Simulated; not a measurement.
Relaxed-ion elastic tensor of SiOs (CsCl type, Pm-3m) in GPa (Voigt order), LDA (plane waves, PAW); density 14.57 g/cm³, 12.44 Å³ per atom.

|  | 1 | 2 | 3 | 4 | 5 | 6 |
|---|---|---|---|---|---|---|
| 1 | 629 | 167 | 167 | 0.0 | 0.0 | 0.0 |
| 2 | 167 | 629 | 167 | 0.0 | 0.0 | 0.0 |
| 3 | 167 | 167 | 629 | 0.0 | 0.0 | 0.0 |
| 4 | 0.0 | 0.0 | 0.0 | 107 | 0.0 | 0.0 |
| 5 | 0.0 | 0.0 | 0.0 | 0.0 | 107 | 0.0 |
| 6 | 0.0 | 0.0 | 0.0 | 0.0 | 0.0 | 107 |

Task: Is the crystal mechanically stable?

Result: Yes: the smallest eigenvalue of C is 107 GPa.

Task: Work out the Voigt, Reuss and Hill averages.

Result: K_V = 321, K_R = 321, K_H = 321; G_V = 157, G_R = 137, G_H = 147 GPa.

Task: Give Young's modulus, Poisson's ratio, Pugh's ratio and the universal anisotropy index.

Result: E = 9KG/(3K + G) = 382 GPa; ν = 0.30; K/G = 2.19 (ductile by the Pugh limit of 1.75); A_U = 5G_V/G_R + K_V/K_R − 6 = 0.74.

Task: Estimate the sound speeds and the Debye temperature.

Result: v_l = √((K + 4G/3)/ρ) = 5950 m/s, v_t = √(G/ρ) = 3170 m/s, mean 3550 m/s; Θ = (h/k)(3n/4πV)^(1/3) v_m = 456 K.

Task: Give the Zener ratio and Young's modulus along [100], [110] and [111].

Result: A = 2C44/(C11 − C12) = 0.46; 1/E = S11 − 2(S11 − S12 − S44/2)Γ with Γ = 0, 1/4, 1/3 gives 559, 329, 290 GPa.

Task: Solve the Christoffel equation for the three sound speeds along [100], [110], [111].

Result: Eigenvalues of C_ijkl n_j n_l equal ρv². In km/s, slowest first: [100] 2.71, 2.71, 6.57; [110] 2.71, 3.98, 5.89; [111] 3.61, 3.61, 5.64.

The workflow started from a Materials Project entry (that database holds measured and hypothetical structures alike); the Crystallography Open Database copy checked does not list it. COD files the formula under space group No. 198. Its standing as an ambient phase is unchecked. Symmetry was held in the LDA relaxation; its stability against distortions is not shown here. No spin polarisation was allowed. As this level gives no gap, shear constants depend on the k-mesh and smearing (Fermi–Dirac, 0.1 eV here). Spin–orbit coupling is left out wherever it is not named.

Potentials: the later of the program's two PAW sets.
